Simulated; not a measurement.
## CdSiP₂: computed property card

CdSiP2:
```xyz
8
Lattice="-2.8472 2.8472 5.2407 2.8472 -2.8472 5.2407 2.8472 2.8472 -5.2407" Properties=species:S:1:pos:R:3 pbc="T T T"
Cd     0.0000     2.8472     2.6204
Cd     0.0000     0.0000     0.0000
Si     2.8472     0.0000     2.6204
Si     0.0000     0.0000     5.2407
P      1.4236     1.6865    -1.3102
P      1.4236     1.1607     3.9306
P      4.0078     1.4236     1.3102
P     -1.1607     1.4236     6.5509
```

Space group I-42d (No. 122), chalcopyrite; conventional cell a = b = 5.6944 Å, c = 10.4815 Å, α = β = γ = 90.00°.

Method: the unnamed program at the r²SCAN level (PAW). Structure relaxed to zero pressure with the same functional. Other levels are named where they apply.

### Cell and energy

```
Property                                                      Result
-----------------------------------------------------  -------------
Volume per atom                                             21.24 Å³
Density                                                   3.96 g/cm³
Formation energy from the elements (no fitted shifts)  -0.29 eV/atom
```

### Electronic structure

```
Item                                                                           Value
--------------------------------------------  --------------------------------------
Band gap                                                            1.60 eV (direct)
Valence-band maximum                                                            at Γ
Conduction-band minimum                                                         at Γ
Electron effective mass                       0.28, 0.28, 0.64 mₑ (principal values)
Hole effective mass                           0.17, 0.45, 0.45 mₑ (principal values)
Hole effective mass with spin–orbit coupling  0.17, 0.45, 0.45 mₑ (principal values)
HSE06 gap on the r²SCAN cell                                                 2.01 eV
Gap with spin–orbit coupling                                                 1.60 eV
```

### Mechanics

```
Item                                                                                                                       Result
-----------------------------------------------------------  --------------------------------------------------------------------
Bulk modulus (Birch–Murnaghan fit)                                                                                       82.8 GPa
Pressure derivative B′                                                                                                        4.4
Elastic constants (relaxed ions, GPa)                        C11 = 127, C12 = 58.7, C13 = 66.8, C33 = 110, C44 = 57.9, C66 = 54.2
Mechanical stability                                                                       stable (all eigenvalues of C positive)
Hill bulk and shear moduli                                                                                      83.1 and 42.6 GPa
Young's modulus                                                                                                           109 GPa
Poisson's ratio                                                                                                              0.28
Debye temperature from the elastic constants                                                                                393 K
Piezoelectric stress constants (proper, relaxed ions, C/m²)                                                     e14 = e25 = -0.19
```

### Dielectric response

```
Item                                                                             Result
--------------------------------------------------------  -----------------------------
Electronic dielectric constant ε∞ (DFPT)                      9.71 (xx = yy), 9.42 (zz)
Static dielectric constant ε0 (ions relaxed, cell fixed)      12.3 (xx = yy), 11.8 (zz)
Born charges (a third of the trace)                       Cd +2.01, Si +2.34, P -2.18 e
Largest static χ(2) component                                                  150 pm/V
```

### Phonons

```
Property                                                             Value
--------------------------------------------------  ----------------------
Highest zone-centre frequency (without LO–TO term)                477 cm⁻¹
Zone-centre stability                               no imaginary mode at Γ
```

The cell was relaxed with r²SCAN under the symmetry of its start. Signs of piezoelectric constants follow the polarity of the cell as given. The references are the lowest solids computed at this level, not always the standard phases. Spin–orbit coupling is left out wherever it is not named.

Potentials: the later of the program's two PAW sets.
